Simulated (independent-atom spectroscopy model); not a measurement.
## X-ray reflectivity of Cr / InP / TiO₂ / MgF₂ / GaN

Model calculation of the specular X-ray reflectivity by Parratt recursion with Névot-Croce roughness and Henke factors; no beam divergence or background; θ is the grazing angle of incidence, not 2θ. Photon energy 8047.8 eV; layers from the top.

```
layer  density (g/cm³)  thickness (nm)  roughness of its top (nm)
   Cr             6.59            21.8                       0.61
  InP              4.5             3.6                       0.95
 TiO₂             4.03            36.6                       0.49
 MgF₂             2.98            3.57                       0.19
  GaN             6.15       substrate                       0.81
```

(θ (°), log₁₀ R): (0.060, -0.02), (0.070, -0.02), (0.080, -0.02), (0.090, -0.02), (0.100, -0.03), (0.110, -0.03), (0.120, -0.03), (0.130, -0.04), (0.140, -0.04), (0.150, -0.04), (0.160, -0.05), (0.170, -0.05), (0.180, -0.05), (0.190, -0.06), (0.200, -0.06), (0.210, -0.07), (0.220, -0.07), (0.230, -0.08), (0.240, -0.08), (0.250, -0.09), (0.260, -0.10), (0.270, -0.10), (0.280, -0.11), (0.290, -0.13), (0.300, -0.14), (0.310, -0.16), (0.320, -0.18), (0.330, -0.20), (0.340, -0.25), (0.350, -0.32), (0.360, -0.36), (0.370, -0.46), (0.380, -0.64), (0.390, -0.88), (0.400, -0.98), (0.410, -1.03), (0.420, -1.21), (0.430, -1.33), (0.440, -1.16), (0.450, -1.04), (0.460, -1.08), (0.470, -1.25), (0.480, -1.47), (0.490, -1.49), (0.500, -1.42), (0.510, -1.47), (0.520, -1.72), (0.530, -2.18), (0.540, -2.22), (0.550, -1.86)

The reflectivity stays below one half from 0.35° on. Away from its ends the grid shows 3 minima deeper than 0.02 in log₁₀ R, and log₁₀ R is -1.9 at 0.55°.
